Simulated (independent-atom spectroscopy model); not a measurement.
# X-ray reflectivity of GaP / Hf / GaAs

Model calculation of the specular X-ray reflectivity by Parratt recursion with Névot-Croce roughness and Henke factors; no beam divergence or background; θ is the grazing angle of incidence, not 2θ. Photon energy 10000 eV; layers from the top.

```
layer  density (g/cm³)  thickness (nm)  roughness of its top (nm)
  GaP             4.04            10.4                       0.81
   Hf            12.48            7.09                       0.25
 GaAs             5.32       substrate                       0.49
```

(θ (°), log₁₀ R): (0.100, -0.01), (0.150, -0.02), (0.200, -0.04), (0.250, -0.12), (0.300, -0.50), (0.350, -0.72), (0.400, -0.78), (0.450, -1.12), (0.500, -1.83), (0.550, -2.83), (0.600, -3.32), (0.650, -3.19), (0.700, -2.55), (0.750, -2.39), (0.800, -2.52), (0.850, -2.84), (0.900, -3.09), (0.950, -3.22), (1.000, -3.49), (1.050, -3.91), (1.100, -3.89), (1.150, -3.74), (1.200, -3.72), (1.250, -3.71), (1.300, -3.67), (1.350, -3.73), (1.400, -3.93), (1.450, -4.27), (1.500, -4.70), (1.550, -4.94), (1.600, -4.78), (1.650, -4.55), (1.700, -4.42), (1.750, -4.40), (1.800, -4.47), (1.850, -4.61), (1.900, -4.79), (1.950, -5.00), (2.000, -5.19), (2.050, -5.27)

The reflectivity stays below one half from 0.3° on. Away from its ends the grid shows 3 minima deeper than 0.02 in log₁₀ R, and log₁₀ R is -5.3 at 2.05°.
